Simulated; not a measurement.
MgSb2O6:
```xyz
18
Lattice="4.6674 0.0000 0.0000 0.0000 4.6674 0.0000 0.0000 0.0000 9.2645" Properties=species:S:1:pos:R:3 pbc="T T T"
Mg     0.0000     0.0000     0.0000
Mg     2.3337     2.3337     4.6323
Sb     2.3337     2.3337     7.7109
Sb     2.3337     2.3337     1.5536
Sb     0.0000     0.0000     3.0787
Sb     0.0000     0.0000     6.1859
O      3.2600     3.2600     6.2258
O      1.4075     1.4075     3.0387
O      3.7412     0.9262     1.5936
O      0.9262     3.7412     7.6710
O      1.4075     1.4075     6.2258
O      3.2600     3.2600     3.0387
O      0.9262     3.7412     1.5936
O      3.7412     0.9262     7.6710
O      1.4473     1.4473     0.0000
O      3.2201     3.2201     0.0000
O      0.8864     3.7811     4.6323
O      3.7811     0.8864     4.6323
```

Relaxed with r²SCAN. Special points in fractions of this cell's reciprocal vectors: Γ (0.000, 0.000, 0.000); X (0.000, 0.500, 0.000); M (0.500, 0.500, 0.000); Z (0.000, 0.000, 0.500); R (0.000, 0.500, 0.500); A (0.500, 0.500, 0.500).

List the band energies nearest the valence-band maximum at these points for the unnamed program at the r²SCAN level (PAW).

In eV from the valence-band maximum; about four levels below and three above (degenerate sets whole), none deeper than 8.9 eV; points with the same levels are listed once.

```csv
k,below,above
Γ,-0.79 -0.74 -0.74 0.00,2.11 4.29 5.57
X,-0.95 -0.95 -0.67 -0.67,4.70 4.70 5.70 5.70
M,-0.99 -0.99 -0.78 -0.78,4.31 4.31 5.00 5.00
Z,-0.75 -0.75 -0.24 -0.24,3.21 3.21 6.48 6.48
R,-0.92 -0.92 -0.67 -0.67,4.86 4.86 5.60 5.60
A,-0.98 -0.98 -0.92 -0.92,4.49 4.49 4.86 4.86
```

Space group P4_2/mnm. The workflow started from a Materials Project entry (that database holds measured and hypothetical structures alike); the Crystallography Open Database files this formula in space group No. 136, but the cells were not matched. Whether it is the stable phase at ambient conditions was not checked. The cell was relaxed with r²SCAN under the symmetry of its start; whether a distortion lowers the energy is not shown. Spin–orbit coupling is left out wherever it is not named.

Potentials: the later of the program's two PAW sets.
